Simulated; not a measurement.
# MoS2 with Si replacing Mo: field gradients at two levels of theory

Cell: a supercell of MoS2 (space group P6_3/mmc) built from an entry of the Crystallography Open Database (COD), with the ions relaxed around the defect (PBE).

Space group P-6m2 (No. 187); a = 9.5070, c = 12.3240 Å, γ = 120.00°.

| site | Wyckoff | site symmetry | x | y | z |
| --- | --- | --- | --- | --- | --- |
| Si | 1a | -6m2 | 0.0000 | 0.0000 | 0.0000 |
| Mo2 | 6l | m.. | 0.9999 | 0.3404 | 0.0000 |
| Mo6 | 1c | -6m2 | 0.3333 | 0.6667 | 0.0000 |
| Mo8 | 1e | -6m2 | 0.6667 | 0.3333 | 0.0000 |
| Mo10 | 3k | mm2 | 0.1111 | 0.8889 | 0.5000 |
| Mo12 | 3k | mm2 | 0.1110 | 0.5555 | 0.5000 |
| Mo14 | 3k | mm2 | 0.4444 | 0.2222 | 0.5000 |
| S19 | 2g | 3m. | 0.0000 | 0.0000 | 0.3733 |
| S20 | 12o | 1 | 0.0000 | 0.3332 | 0.3733 |
| S24 | 2h | 3m. | 0.3333 | 0.6667 | 0.3734 |
| S26 | 2i | 3m. | 0.6667 | 0.3333 | 0.3734 |
| S28 | 6n | .m. | 0.1094 | 0.8906 | 0.8789 |
| S30 | 6n | .m. | 0.1131 | 0.5565 | 0.8709 |
| S32 | 6n | .m. | 0.4438 | 0.2219 | 0.8734 |

One atom of each set is listed.

First run. Computed with an electronic-structure code: DFT, PBE, plane waves and PAW, scalar-relativistic, 420 eV cutoff, Γ-centred 3×3×2 k-points, Fermi–Dirac smearing 0.01 eV.

```json
{"site": "Si", "V_zz (10²¹ V/m²)": "-1.84", "η": "0.00"}
{"site": "Mo2", "V_zz (10²¹ V/m²)": "-9.67", "η": "0.48"}
{"site": "Mo6", "V_zz (10²¹ V/m²)": "-6.40", "η": "0.00"}
{"site": "Mo8", "V_zz (10²¹ V/m²)": "-7.95", "η": "0.00"}
{"site": "Mo10", "V_zz (10²¹ V/m²)": "-7.54", "η": "0.01"}
{"site": "Mo12", "V_zz (10²¹ V/m²)": "-7.49", "η": "0.00"}
{"site": "Mo14", "V_zz (10²¹ V/m²)": "-7.51", "η": "0.01"}
{"site": "S19", "V_zz (10²¹ V/m²)": "-5.41", "η": "0.00"}
{"site": "S20", "V_zz (10²¹ V/m²)": "-5.22", "η": "0.01"}
{"site": "S24", "V_zz (10²¹ V/m²)": "-5.13", "η": "0.00"}
{"site": "S26", "V_zz (10²¹ V/m²)": "-5.22", "η": "0.00"}
{"site": "S28", "V_zz (10²¹ V/m²)": "-5.54", "η": "0.05"}
{"site": "S30", "V_zz (10²¹ V/m²)": "-4.65", "η": "0.38"}
{"site": "S32", "V_zz (10²¹ V/m²)": "-5.67", "η": "0.04"}
```

Second run. The same atoms and settings, except that the functional is r2SCAN and the cutoff is 500 eV.

Problem. What does the second run give?

Solution. 

| site | V_zz | η | change of V_zz |
| --- | --- | --- | --- |
| Si | -1.84 | 0.00 | 0.00 |
| Mo2 | -10.10 | 0.42 | -0.43 |
| Mo6 | -6.50 | 0.00 | -0.10 |
| Mo8 | -8.15 | 0.00 | -0.20 |
| Mo10 | -7.66 | 0.01 | -0.12 |
| Mo12 | -7.61 | 0.00 | -0.12 |
| Mo14 | -7.62 | 0.01 | -0.11 |
| S19 | -5.51 | 0.00 | -0.10 |
| S20 | -5.32 | 0.01 | -0.10 |
| S24 | -5.24 | 0.00 | -0.11 |
| S26 | -5.32 | 0.00 | -0.10 |
| S28 | -5.55 | 0.04 | -0.01 |
| S30 | -4.71 | 0.37 | -0.06 |
| S32 | -5.77 | 0.04 | -0.10 |

The largest change of V_zz is on Mo2, from -9.67 to -10.10. In per cent, |V_zz| changes by +2 to +5 on Mo, 0 to +2 on S (all sites that start above 2).

The run isn't spin-polarised, and a state with spin may lie lower. The defect repeats with the cell of 54 atoms, so it feels its images: sites between two images don't show the values beside a lone defect, and zeros or small values of η there can come from the images' arrangement. Mo and S carry a gradient in the pure host already, so the values there aren't the defect's effect alone. The relaxation keeps the site symmetry -6m2 of the start, so the impurity can't leave its site; a distortion that would localise the partly filled state isn't explored. The defect cell has no gap above 0.1 eV on its mesh, so the values can hang on the smearing and the k-mesh. Without spin–orbit coupling (the program notes it for Mo) the gradients can shift by some per cent, and by up to a factor of two, as the program warns.

Timing: of two timed runs behind this (inputs of 54 atoms), the shorter took 1.7 min of wall time and the longer 2.3 min, on 4 threads of Intel Xeon 6975P-C (Granite Rapids). Launch command: `dft run input.yaml --threads 4 --pin off --max-ram 8192MiB --backend cpu --events-out ev --progress --plain --runs-dir out`. The machines were shared, so the times are rough. The program was a development build.
